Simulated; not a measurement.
**Computed properties of BaCd2P2**

BaCd$_{2}$P$_{2}$:
```
BaCd2P2
1.0
    4.44639     0.00000     0.00000
   -2.22320     3.85069     0.00000
    0.00000     0.00000     7.60010
Ba Cd P
1 2 2
Direct
  0.00000   0.00000   0.00000
  0.66667   0.33333   0.36869
  0.33333   0.66667   0.63131
  0.66667   0.33333   0.73452
  0.33333   0.66667   0.26548
```

Space group P-3m1 (No. 164); conventional cell a = 4.446 Å, b = 4.446 Å, c = 7.600 Å, α = 90.00°, β = 90.00°, γ = 120.00°.

Method: PBE (plane waves, PAW). Structure relaxed to zero pressure with the same functional. Other levels are named where they apply.

**Cell and energy**

```yaml
volume_per_atom: 26.03 Å³
density: 5.41 g/cm³
Formation energy from the elements (no fitted shifts): -0.63 eV/atom
```

**Electronic structure**

```yaml
band_gap: 0.75 eV (smallest direct gap 0.76 eV)
valence_band_maximum: at Γ
conduction_band_minimum: at A
```

The workflow started from a Materials Project entry (that database holds measured and hypothetical structures alike); the Crystallography Open Database copy checked does not list it. Its standing as an ambient phase is unchecked. The cell was relaxed with PBE under the symmetry of its start; whether a distortion lowers the energy is not shown. The references are the lowest solids computed at this level, not always the standard phases. Scalar-relativistic: spin–orbit coupling is off unless named, which matters more the heavier the elements.

Potentials: the later of the program's two PAW sets.
